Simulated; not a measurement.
# Data sheet: Sr3AsN (DFT)

Sr3AsN:
```cif
data_AsNSr3
_chemical_formula_sum 'Sr3 As1 N1'
_space_group_name_H-M_alt 'P 1'
_space_group_IT_number 1
_cell_length_a 5.04142
_cell_length_b 5.04142
_cell_length_c 5.04142
_cell_angle_alpha 90.000
_cell_angle_beta 90.000
_cell_angle_gamma 90.000
loop_
_space_group_symop_operation_xyz
  'x, y, z'
loop_
_atom_site_label
_atom_site_type_symbol
_atom_site_fract_x
_atom_site_fract_y
_atom_site_fract_z
_atom_site_occupancy
Sr1 Sr 0.00000 0.50000 0.50000 1
Sr2 Sr 0.50000 0.00000 0.50000 1
Sr3 Sr 0.50000 0.50000 0.00000 1
As1 As 0.00000 0.00000 0.00000 1
N1 N 0.50000 0.50000 0.50000 1
```

Space group Pm-3m (No. 221), anti-perovskite; conventional cell a = b = c = 5.041 Å, α = β = γ = 90.00°.

Method: PBEsol (plane waves, PAW). Geometry: relaxed at this level of theory. Other levels are named where they apply.

**Cell and energy**

| Item | Value |
|---|---|
| Volume per atom | 25.63 Å³ |
| Density | 4.56 g/cm³ |
| Formation energy from the elements (no fitted shifts) | -0.93 eV/atom |

**Electronic structure**

| Quantity | Value |
|---|---|
| Band gap | 0.38 eV (direct) |
| Valence-band maximum | at Γ |
| Conduction-band minimum | at Γ |
| Electron effective mass, band 1 of 2 at the edge | 0.66 along [100], 0.35 along [110], 0.23 along [111] (mₑ) |
| Electron effective mass, band 2 of 2 at the edge | 0.14 along [100], 0.18 along [110], 0.23 along [111] (mₑ) |
| Electron effective mass with spin–orbit coupling, band 1 of 2 at the edge | 0.66 along [100], 0.34 along [110], 0.25 along [111] (mₑ) |
| Electron effective mass with spin–orbit coupling, band 2 of 2 at the edge | 0.14 along [100], 0.17 along [110], 0.22 along [111] (mₑ) |
| Hole effective mass, band 1 of 3 at the edge | 0.47 along [100], 0.47 along [110], 0.41 along [111] (mₑ) |
| Hole effective mass, band 2 of 3 at the edge | 0.47 along [100], 0.38 along [110], 0.41 along [111] (mₑ) |
| Hole effective mass, band 3 of 3 at the edge | 0.094 along [100], 0.098 along [110], 0.099 along [111] (mₑ) |
| Hole effective mass with spin–orbit coupling, band 1 of 2 at the edge | 0.42 along [100], 0.38 along [110], 0.37 along [111] (mₑ) |
| Hole effective mass with spin–orbit coupling, band 2 of 2 at the edge | 0.11 along [100], 0.11 along [110], 0.12 along [111] (mₑ) |
| HSE06 gap on the PBEsol cell | 1.21 eV |
| Gap with spin–orbit coupling | 0.36 eV |

**Mechanics**

| Item | Value |
|---|---|
| Bulk modulus (Birch–Murnaghan fit) | 52.0 GPa |
| Pressure derivative B′ | 4.2 |
| Elastic constants (relaxed ions, GPa) | C11 = 122, C12 = 17.1, C44 = 36.4 |
| Mechanical stability | stable (all eigenvalues of C positive) |
| Hill bulk and shear moduli | 52.0 and 42.2 GPa |
| Young's modulus | 99.6 GPa |
| Poisson's ratio | 0.18 |
| Debye temperature from the elastic constants | 338 K |

**Dielectric response**

| Quantity | Value |
|---|---|
| Electronic dielectric constant ε∞ (DFPT) | 10.1 |
| Born charges (a third of the trace) | Sr +2.64, As -3.39, N -4.54 e |

**Charges**

| Item | Result |
|---|---|
| Bader charges | Sr +1.29, As -1.95, N -1.93 e |

The first step of the workflow began from a Materials Project structure, measured or hypothetical; the Crystallography Open Database copy checked does not list it. Its standing as an ambient phase is unchecked. The PBEsol relaxation kept the symmetry of its start; whether a distortion lowers the energy is not shown. The references are the lowest solids computed at this level, not always the standard phases (solids in place of the gases). Spin–orbit coupling is left out wherever it is not named.

Potentials: the later of the program's two PAW sets.
